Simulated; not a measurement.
One crystal and one scan (scan of one atom of the cell) at two levels, PBE (plane waves to 420 eV, PAW, scalar-relativistic) and r2SCAN (plane waves to 500 eV, PAW, scalar-relativistic), each from its own relaxed cell and on its own mesh.

The crystal is FeCo (CsCl type); one Fe atom of a 2-atom cell moves by s along Cartesian z, with its periodic images.

The energy includes the smearing's −TS. FeCo was relaxed with its symmetry unable to fall. Relaxed FeCo ends ferromagnetic. The PAW data are the program's earlier set. Other magnetic orders were not checked, so this need not be the ground state. (PBE) Relaxed FeCo ends ferromagnetic. (r2SCAN) On this mesh the relaxed cell isn't quite at rest: it carries a pressure of 0.1 GPa (compression positive) at the zero of the scan. (r2SCAN) Relaxed FeCo ends ferromagnetic. With partly filled bands, energies and forces of such displacements shift with the k mesh and the smearing. Both scans cover s from -0.490 to 0.490 Å.

```tsv
quantity	run 1	run 2
Lattice constant a (Å)	2.839	2.845
Magnetic moment of the relaxed cell (μB/cell)	4.83	4.54
Energy at s = 0.490 Å (meV/cell)	951	816
Force along the line at s = -0.490 Å (eV/Å)	3.635	3.362
Force constant k = d²E/ds² at s = 0 (finite differences) (eV/Å²)	8.23	6.38
Zone-centre optical wavenumber from k (cm⁻¹)	279	246
```

Problem. Which run is which level?

Solution. Run 2 is PBE, run 1 is r2SCAN. PBE gives the higher value for: lattice constant a. PBE gives the lower value for: magnetic moment of the relaxed cell; energy at s = 0.490 Å; force along the line at s = -0.490 Å; force constant k = d²E/ds² at s = 0; zone-centre optical wavenumber from k. Both give the same symmetry of the curve: even: the same for both signs.

(A displaced cell: forces are minus the slopes of the energy, force constants its curvatures, and phonons follow from these.)
